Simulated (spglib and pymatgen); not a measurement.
# TiSeS structure problem

A powder of TiSeS is trigonal.

Simulated powder pattern, Fe Kα, λ = 1.93735 Å (kinematic, ideal powder, no thermal factors, no anomalous dispersion; the 18 strongest lines at most, above 1 %, up to 2θ = 90°):

| 2θ (°) | I/Imax (%) |
|---|---|
| 18.03 | 54 |
| 36.53 | 8.6 |
| 37.41 | 9.2 |
| 41.82 | 100 |
| 53.28 | 50 |
| 56.08 | 2.6 |
| 67.48 | 25 |
| 69.37 | 23 |
| 70.49 | 8.8 |
| 77.63 | 5.2 |
| 79.24 | 5.9 |
| 79.78 | 1.3 |
| 82.63 | 14 |
| 89.50 | 3.2 |

Task: Assign Miller indices and find the cell.

Result: Centring P, a = b = 3.488 Å, c = 6.182 Å, α = β = 90.00°, γ = 120.00°. Lines: 18.03° (0001), 36.53° (0002), 37.41° (1 0 -1 0), 41.82° (0 1 -1 1)+(1 0 -1 1), 53.28° (0 1 -1 2)+(1 0 -1 2), 56.08° (0003), 67.48° (1 1 -2 0), 69.37° (1 0 -1 3)+(0 1 -1 3), 70.49° (1 1 -2 1), 77.63° (0004), 79.24° (1 1 -2 2), 79.78° (2 0 -2 0), 82.63° (2 0 -2 1)+(0 2 -2 1), 89.50° (0 1 -1 4)+(1 0 -1 4). The structure behind the pattern has space group P3m1 (No. 156); the lines alone need not fix it.

Structure: Materials Project mp-1216698, relaxed with DFT. Worked out with spglib and pymatgen to 0.01 Å.
